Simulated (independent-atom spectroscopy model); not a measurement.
Cu₃SbF₁₂: electron backscattering and penetration

Material: Cu₃SbF₁₂, density 3.864 g/cm³ (from a DFT-relaxed cell). Monte Carlo simulation with 6000 electron tracks, free-atom Dirac elastic cross sections and the Joy-Luo stopping power; no straggling, secondaries or channelling.

Beam tilt 60° from the normal.

| beam (keV) | backscatter coefficient | mean exit energy / beam energy | depth holding 99 % of tracks (nm) | median deposition depth (nm) | radius holding 90 % of exits (nm) |
| --- | --- | --- | --- | --- | --- |
| 2 | 0.42 | 0.71 | 51 | 12 | 34 |
| 5 | 0.44 | 0.74 | 220 | 54 | 150 |
| 25 | 0.46 | 0.76 | 3100 | 840 | 2100 |

Run: 0.70 s of CPU time on 1 thread of Intel(R) Xeon(R) Processor @ 2.60GHz (shared host), peak memory 0.87 GiB.
